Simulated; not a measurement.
TaS₂ (CdI2 type)

```
TaS2
1.0
    3.32882     0.00000     0.00000
   -1.66441     2.88285     0.00000
    0.00000     0.00000     5.78549
Ta S
1 2
Cartesian
  0.00000   0.00000   0.00000
  0.00000   1.92190   1.54475
  1.66441   0.96095   4.24074
```

In each cell atom 3 (S, nearest neighbour Ta at 2.466 Å; its periodic images, 3.3 Å or more away, move with it) moves by s·(0.707, 0.707, 0.000) (along Cartesian [110]), the rest being held.

Calculation: PBE-D3(BJ) (plane waves to 420 eV, PAW, scalar-relativistic). k mesh 13×13×7 (Γ-centred), Fermi-Dirac smearing 0.05 eV. E stands for the smeared free energy. Left out: 2 of 11 points, with atoms too close for the PAW data. With partly filled bands, energies and forces of such displacements shift with the k mesh and the smearing. Spin-orbit coupling is left out, though Ta is heavy. TaS2 is run without spin polarisation. TaS2 was relaxed with its symmetry unable to fall. ΔE is measured from the undisplaced structure. The last digit holds for this mesh only.

```
s (Å)   ΔE (meV/cell)
------  -------------
-0.444          769.0
-0.296          321.4
-0.148       withheld
0.000             0.0
0.148            66.7
0.296           252.5
0.444           533.3
0.592           876.7
0.740          1231.5
```

Q: Fit a polynomial form (powers 2, 3, 4) to the given rows and predict ΔE at s = -0.148.

A: Least squares on the 8 given rows: ΔE = (3341)·s² + (-1328)·s³ + (-192.9)·s⁴, in meV/cell with s in Å; root-mean-square residual 3.08 meV/cell. At -0.148 the fit gives 77.4 meV/cell; the calculation gives 75.1 meV/cell, so the interpolation is off by 2.3 (+3.1 %). The quadratic term alone would give 73.2 meV/cell.

(For displaced atoms, the force is minus the slope of the energy, and its curvature is a force constant, which sets phonon frequencies.)
